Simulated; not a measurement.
YSi2Pd2:
Space group I4/mmm (No. 139); a = 4.153 Å, b = 4.153 Å, c = 9.982 Å, α = 90.00°, β = 90.00°, γ = 90.00°

```tsv
atom	site	symmetry	x	y	z
Y	2a	4/mmm	0.0000	0.0000	0.0000
Pd	4d	-4m2	0.0000	0.5000	0.2500
Si	4e	4mm	0.0000	0.0000	0.3832
```
(The calculation used a cell of 5 atoms; values per cell refer to that cell.)

Relaxed at zero pressure with DFT-PBE with PAW potentials.

### Question
The volume is lowered by 3 % and shape and atoms relax at that volume. What pressure results, and how do the axes share the change?

### Answer
4.2 GPa; a -1.3 %, b -1.3 %, c -0.5 %; the energy rises by 7 meV/atom.

### Question
Give the new structure.

### Answer

Space group I4/mmm (No. 139); a = b = 4.1010 Å, c = 9.9304 Å, α = β = γ = 90.00°

```json
[
 {"atom": "Y", "site": "2a", "symmetry": "4/mmm", "x": "0.0000", "y": "0.0000", "z": "0.0000"},
 {"atom": "Pd", "site": "4d", "symmetry": "-4m2", "x": "0.0000", "y": "0.5000", "z": "0.2500"},
 {"atom": "Si", "site": "4e", "symmetry": "4mm", "x": "0.0000", "y": "0.0000", "z": "0.3842"}
]
```

The phase is kept; no other phase was compared at this pressure.

The workflow started from an entry of the Crystallography Open Database (COD). Its standing as an ambient phase is unchecked. Symmetry was held in the PBE relaxation; its stability against distortions is not shown here. The run is not spin-polarised.

Potentials: the later of the program's two PAW sets.
